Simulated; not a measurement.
The relaxed structure here is a generated cell of Cr: the first start was made by placing the elements on the sites of a structure type, and the end was not matched to a known phase here, so it may be hypothetical. Known forms of Cr include space group No. 229.

A relaxed structure of Cr. Computed with PBE (plane waves to 420 eV, PAW, scalar-relativistic).

```xyz
4
Lattice="1.8650 1.0768 4.3251 -1.8650 1.0768 4.3251 0.0000 -2.1535 4.3251" Properties=species:S:1:pos:R:3 pbc="T T T"
Cr     0.0000     0.0000     9.0622
Cr     0.0000     0.0000     1.4131
Cr     0.0000     0.0000     3.9132
Cr     0.0000     0.0000    11.5623
```

### Question
Find the space group and the Wyckoff positions (tolerance 0.01 Å).

### Answer
Space group R-3m, hexagonal axes (No. 166); a = 3.730 Å, b = 3.730 Å, c = 12.975 Å, α = 90.00°, β = 90.00°, γ = 120.00°

| atom | site | symmetry | x | y | z |
|---|---|---|---|---|---|
| Cr | 6c | 3m | 0.0000 | 0.0000 | 0.3016 |
| Cr | 6c | 3m | 0.0000 | 0.0000 | 0.1089 |

### Question
Give the shortest distances between elements (the closest pairs, up to four, under 3.6 Å).

### Answer
Cr–Cr 2.31 Å.

```json
{
 "volume_per_atom": "13.03 Å³",
 "band_gap": "zero (metallic)",
 "Density of states at the Fermi level": "about 0.93 states/eV/atom (0.05 eV Fermi–Dirac broadening, 15×15×15 k-mesh)"
}
```

No spin polarisation in the result. A magnetic state may lie lower.

The run could not lose the symmetry of its start: the end is stationary, and may be a saddle point rather than a minimum.

It was reached from a disturbed copy of a Fd-3m (No. 227) cell (diamond type), against which it lies -1.51 eV/atom.
